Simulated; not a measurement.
## TiTe₂ and its competing phases

Level of theory: DFT PBE, scalar-relativistic, plane waves, PAW. Settings: cutoff 420 eV, Γ-centred meshes spaced at most about 0.3 Å⁻¹, and about 0.25 Å⁻¹ or finer for metals (2π included), Gaussian smearing. No spin polarisation.

Energies over the elements count from the elements' standard structures at the same level, with no fitted energy shifts.

Temperature and zero-point effects are left out. Weakly bound directions are ill-defined at this level, which has no dispersion term (P-3m1), and this can change margins and order among such cells. Spin–orbit coupling, which can matter for Te, is left out. The reference form of Te is held partly by dispersion forces, which this level lacks.

The competitors are the elements and 6 reference phases of this chemical system (from databases or known types: Ti2Te3, Ti3Te4, Ti5Te4, Ti5Te8, TiTe, TiTe2), relaxed at the same level; other known phases may be missing.

The candidate was reached from: random cell.

```
Ti Te
1.0
     5.98555    0.00000    0.00000
     0.00000    5.98555    0.00000
     0.00000    0.00000    5.98555
Ti Te
2 4
Direct
  0.00000 0.00000 0.00000
  0.50000 0.50000 0.50000
  0.25000 0.75000 0.25000
  0.75000 0.25000 0.25000
  0.75000 0.75000 0.75000
  0.25000 0.25000 0.75000
```

**Question.** Where does it stand against these competitors?

**Answer.** Not the lowest form: another structure of the same formula lies lower. Its formation energy is -0.245 eV/atom. The lowest competing phase at this composition is this:

```
phase      space group  source  share of atoms  ΔE_f (eV/atom)
TiTe2  P-3m1 (No. 164)     COD          1.0000          -0.702
```

The candidate lies 0.46 eV/atom above this phase. The candidate matches no cell in the subsets of the Crystallography Open Database and the Materials Project at hand. The margin is far too high for a likely synthesis. It has the anti-cuprite type.
